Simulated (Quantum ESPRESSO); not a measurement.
Field gradients of Zn3CdS4 from a PBE PAW density (pw.x of a modified build of Quantum ESPRESSO, JTH datasets) with the all-electron reconstruction of Petrilli and co-workers, 20 Ha, k-mesh 4×4×4 through Γ:

```yaml
crystal:
  lattice:
    - [5.51101, 0.00000, 0.00000]
    - [0.00000, 5.51101, 0.00000]
    - [0.00000, 0.00000, 5.51101]
  atoms:
    - { symbol: Zn, position: [0.00000, 0.50000, 0.50000] }
    - { symbol: Zn, position: [0.50000, 0.00000, 0.50000] }
    - { symbol: Zn, position: [0.50000, 0.50000, 0.00000] }
    - { symbol: Cd, position: [0.00000, 0.00000, 0.00000] }
    - { symbol: S, position: [0.26268, 0.26268, 0.26268] }
    - { symbol: S, position: [0.26268, 0.73732, 0.73732] }
    - { symbol: S, position: [0.73732, 0.73732, 0.26268] }
    - { symbol: S, position: [0.73732, 0.26268, 0.73732] }
```
The geometry is a computed Materials Project entry, not a measured one. It is Zn3CdS4 in P-43m; whether this form has been observed was not checked. Stability against distortions was not tested.

Vzz is the sum of three terms, each taken along its main axis: the smooth valence density, the ions (nucleus and frozen core) with the augmentation charges of all other spheres, and the all-electron minus smooth density in the atom's own sphere. The split hangs on the datasets.  Cores are frozen. Against all-electron runs on small test molecules, this scheme's |Vzz| missed by +4 % on Zn, −3 % on S.

```
site                  smooth valence density  ions and other spheres  own sphere  Vzz (a.u.)
--------------------  ----------------------  ----------------------  ----------  ----------
Zn (atoms 1, 2, 3)                    -0.030                   0.030         [?]         [?]
S (atoms 5, 6, 7, 8)                  -0.022                   0.016         [?]         [?]
```

Task: Some entries are withheld; supply them.

Result: 
- Zn (atoms 1, 2, 3), own sphere: -0.156
- Zn (atoms 1, 2, 3), Vzz (a.u.): -0.155
- S (atoms 5, 6, 7, 8), own sphere: -0.160
- S (atoms 5, 6, 7, 8), Vzz (a.u.): -0.166
